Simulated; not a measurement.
**YLu and its competing phases**

Theory: DFT PBE, scalar-relativistic, plane waves, PAW. All cells share a 420 eV cutoff and Γ-centred k meshes spaced at most about 0.3 Å⁻¹ (about 0.25 or finer for metals, 2π included). No spin polarisation.

The zero of energy is the elements' standard structures at the same level; no fitted shifts are applied.

All energies are static (0 K, no zero-point motion).

The competitors are the elements and 1 reference phase of this chemical system (from databases or known types: YLu3), relaxed at the same level; other known phases may be missing.

The candidate was reached from: YN type (Fm-3m).

Space group Fm-3m (No. 225). a = 6.466 Å, b = 6.466 Å, c = 6.466 Å, α = 90.00°, β = 90.00°, γ = 90.00°
```json
{"atom": "Y", "site": "4a", "symmetry": "m-3m", "x": "0.0000", "y": "0.0000", "z": "0.0000"}
{"atom": "Lu", "site": "4b", "symmetry": "m-3m", "x": "0.5000", "y": "0.0000", "z": "0.0000"}
```

Task: Into what would it decompose?

Result: Its formation energy is 0.821 eV/atom. The lowest competing mixture at this composition is this:

```csv
phase,space group,source,share of atoms,ΔE_f (eV/atom)
Y,-,element,0.5000,0.000
Lu,-,element,0.5000,0.000
```

The mixture lies at 0.000 eV/atom, and the candidate lies 0.82 eV/atom above it. The candidate matches no cell in the subsets of the Crystallography Open Database and the Materials Project at hand. A phase this far over the hull is unlikely to be made. It has the rock salt type.
